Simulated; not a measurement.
Rb$_{2}$InAgCl$_{6}$:
Space group Fm-3m (No. 225); a = 10.558 Å, b = 10.558 Å, c = 10.558 Å, α = 90.00°, β = 90.00°, γ = 90.00°

```csv
atom,site,symmetry,x,y,z
Rb,8c,-43m,0.2500,0.2500,0.2500
In,4a,m-3m,0.0000,0.0000,0.0000
Ag,4b,m-3m,0.5000,0.5000,0.5000
Cl,24e,4m.m,0.0000,0.0000,0.2422
```
(The calculation used a cell of 10 atoms; values per cell refer to that cell.)

Relaxed with PBE.

Which orbitals make up the states near the band edges in DFT-PBE with PAW potentials?

Top 1 eV of the valence band: Cl 3p 63 %, Ag 4d 34 %. Bottom 1 eV of the conduction band: In 5s 39 %, Ag 5s 26 %, Cl 3p 21 %, Cl 3s 9 %. Projections are on Löwdin-orthogonalised atomic valence shells; empty p or d shells of many metals are not among them.

Tabulate the density of states.

States/eV per cell of 10 atoms, in 0.25 eV bins, energy from the valence-band maximum.

| E (eV) | total | Cl 3p | Ag 4d | In 5s |
|---|---|---|---|---|
| -7.85 | 0.00 | 0.00 | 0.00 | 0.00 |
| -7.60 | 0.00 | 0.00 | 0.00 | 0.00 |
| -7.35 | 0.00 | 0.00 | 0.00 | 0.00 |
| -7.10 | 0.00 | 0.00 | 0.00 | 0.00 |
| -6.85 | 0.00 | 0.00 | 0.00 | 0.00 |
| -6.60 | 0.00 | 0.00 | 0.00 | 0.00 |
| -6.35 | 0.00 | 0.00 | 0.00 | 0.00 |
| -6.10 | 0.00 | 0.00 | 0.00 | 0.00 |
| -5.85 | 0.26 | 0.16 | 0.00 | 0.08 |
| -5.60 | 3.37 | 1.98 | 0.08 | 1.05 |
| -5.35 | 4.37 | 2.53 | 0.17 | 1.38 |
| -5.10 | 0.00 | 0.00 | 0.00 | 0.00 |
| -4.85 | 0.00 | 0.00 | 0.00 | 0.00 |
| -4.60 | 0.00 | 0.00 | 0.00 | 0.00 |
| -4.35 | 0.00 | 0.00 | 0.00 | 0.00 |
| -4.10 | 1.51 | 1.12 | 0.05 | 0.00 |
| -3.85 | 6.60 | 4.68 | 0.74 | 0.01 |
| -3.60 | 11.74 | 8.24 | 2.11 | 0.01 |
| -3.35 | 4.15 | 3.32 | 0.26 | 0.01 |
| -3.10 | 0.34 | 0.18 | 0.14 | 0.00 |
| -2.85 | 11.71 | 7.28 | 3.75 | 0.02 |
| -2.60 | 19.77 | 11.99 | 7.05 | 0.02 |
| -2.35 | 8.53 | 6.21 | 2.01 | 0.01 |
| -2.10 | 9.86 | 8.46 | 0.89 | 0.02 |
| -1.85 | 16.79 | 13.87 | 2.33 | 0.02 |
| -1.60 | 19.36 | 15.40 | 3.25 | 0.06 |
| -1.35 | 25.86 | 19.92 | 5.53 | 0.04 |
| -1.10 | 22.32 | 17.87 | 4.21 | 0.06 |
| -0.85 | 5.92 | 3.98 | 1.70 | 0.09 |
| -0.60 | 2.99 | 1.42 | 1.37 | 0.04 |
| -0.35 | 5.58 | 2.77 | 2.54 | 0.01 |
| -0.10 | 2.97 | 1.58 | 1.30 | 0.00 |
| 0.15 | 0.00 | 0.00 | 0.00 | 0.00 |
| 0.40 | 0.00 | 0.00 | 0.00 | 0.00 |
| 0.65 | 0.00 | 0.00 | 0.00 | 0.00 |
| 0.90 | 0.00 | 0.00 | 0.00 | 0.00 |
| 1.15 | 0.08 | 0.01 | 0.00 | 0.03 |
| 1.40 | 0.22 | 0.04 | 0.00 | 0.08 |
| 1.65 | 0.33 | 0.07 | 0.00 | 0.13 |
| 1.90 | 0.46 | 0.11 | 0.00 | 0.18 |
| 2.15 | 0.62 | 0.17 | 0.01 | 0.24 |
| 2.40 | 0.83 | 0.25 | 0.01 | 0.34 |
| 2.65 | 1.32 | 0.44 | 0.02 | 0.56 |
| 2.90 | 1.56 | 0.56 | 0.04 | 0.68 |
| 3.15 | 1.84 | 0.70 | 0.06 | 0.81 |
| 3.40 | 0.74 | 0.29 | 0.03 | 0.32 |
| 3.65 | 0.00 | 0.00 | 0.00 | 0.00 |
| 3.90 | 0.00 | 0.00 | 0.00 | 0.00 |
| 4.15 | 0.67 | 0.07 | 0.00 | 0.02 |
| 4.40 | 1.83 | 0.24 | 0.00 | 0.07 |
| 4.65 | 2.60 | 0.37 | 0.01 | 0.12 |
| 4.90 | 2.17 | 0.32 | 0.01 | 0.15 |
| 5.15 | 1.24 | 0.14 | 0.00 | 0.05 |
| 5.40 | 1.30 | 0.08 | 0.00 | 0.02 |
| 5.65 | 1.88 | 0.12 | 0.00 | 0.01 |

The first step of the workflow began from a Materials Project structure, measured or hypothetical; the Crystallography Open Database copy checked does not list it. Whether it is the stable phase at ambient conditions was not checked. The cell was relaxed with PBE under the symmetry of its start; its stability against distortions is not shown here. The run is not spin-polarised. Scalar-relativistic: spin–orbit coupling is off unless named, which matters more the heavier the elements.

Potentials: the later of the program's two PAW sets.
